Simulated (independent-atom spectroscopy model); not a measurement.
Calculated thin-foil intensities (RBEB ionisation, xraylib yields and rates) for an ideal detector. Only a fixed set of main lines is modelled (Kα, Kβ; from Sc Lℓ, Lη, Lα, Lβ1-4,6,15, Lγ1-3; from Gd Mα and Mβ, which are rough), and Siegbahn partners within 80 eV are merged at their weighted mean. Lines under 0.5 % are left out. Conditions: 120 keV beam, spectrum up to 40 keV.

Q: Every element of the compound shows at least one peak. Which elements are present, and in what ratio?

| energy (keV) | relative intensity |
| --- | --- |
| 0.348 | 10.2 |
| 0.353 | 5.0 |
| 0.396 | 11.2 |
| 0.400 | 5.7 |
| 0.468 | 3.1 |
| 0.743 | 2.3 |
| 0.760 | 0.59 |
| 0.851 | 31.2 |
| 0.868 | 8.6 |
| 0.940 | 1.7 |
| 1.740 | 87.1 |
| 1.836 | 2.4 |
| 4.089 | 100.0 |
| 4.460 | 12.8 |
| 7.472 | 30.5 |
| 8.265 | 4.1 |

In this model the signal per atom, relative to the largest, is 1.00 for the peak at 4.089, 0.937 for the peak at 0.851, 0.871 for the peak at 1.740.

A: Sc₃Si₃Ni. Assignments: 0.348 Sc Lℓ, 0.353 Sc Lη, 0.396 Sc Lα1,2, 0.400 Sc Lβ1, 0.468 Sc Lβ3,4, 0.743 Ni Lℓ, 0.760 Ni Lη, 0.851 Ni Lα1,2, 0.868 Ni Lβ1, 0.940 Ni Lβ3,4, 1.740 Si Kα1,2, 1.836 Si Kβ1,3, 4.089 Sc Kα1,2, 4.460 Sc Kβ1,3, 7.472 Ni Kα1,2, 8.265 Ni Kβ1,3. Intensity over signal per atom gives Sc 100.0/1.00 ≈ 100, Ni 31.2/0.937 ≈ 33, Si 87.1/0.871 ≈ 100, in the ratio 3 : 1 : 3.
